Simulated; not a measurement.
Si:
```xyz
12
Lattice="1.9155 -5.3591 0.0000 1.9155 5.3591 0.0000 0.0000 0.0000 12.6842" Properties=species:S:1:pos:R:3 pbc="T T T"
Si     1.9155    -2.7580     5.6454
Si     1.9155     2.7580     7.0388
Si     1.9155     2.7580    11.9875
Si     1.9155    -2.7580     0.6967
Si     1.9155     0.7644     8.3370
Si     1.9155    -0.7644     4.3472
Si     1.9155    -0.7644     1.9949
Si     1.9155     0.7644    10.6893
Si     1.9155    -5.0516     5.1930
Si     1.9155     5.0516     7.4912
Si     1.9155     5.0516    11.5351
Si     1.9155    -5.0516     1.1491
```

Relaxed with r²SCAN.

Problem. Decompose the optical modes at the zone centre into irreducible representations, and say which are infrared and Raman allowed.

Solution. Point group mmm: Γ_opt = 6Ag + 3Au + 3B1g + 5B1u + 3B2g + 5B2u + 6B3g + 2B3u. Infrared: B1u, B2u, B3u. Raman: Ag, B1g, B2g, B3g.

Problem. Assign frequencies (DFPT, the unnamed program at the r²SCAN level (PAW)).

Solution. B1u 59, Au 70, B3u 112, Au 113, B2g 130, B1g 131, Ag 166, B2u 168, B3g 176, B2u 178, B1u 202, B3g 255, B1u 304, Ag 376, B3g 399, Ag 404, B2u 414, B1u 423, B3g 431, B2u 435, B2g 448, B1g 449, Ag 449, B3g 461, B3u 475, Ag 480, Au 482, B1g 486, B2g 500, B1u 504, B3g 514, Ag 531, B2u 536 cm⁻¹.

Subscripts of B labels follow the axes of the standard setting.

Space group Cmcm. The workflow started from a Materials Project entry (that database holds measured and hypothetical structures alike); the Crystallography Open Database copy checked does not list it. It is not the phase usual at ambient conditions (space group No. 227). The cell was relaxed with r²SCAN under the symmetry of its start; whether a distortion lowers the energy is not shown.

Potentials: the later of the program's two PAW sets.
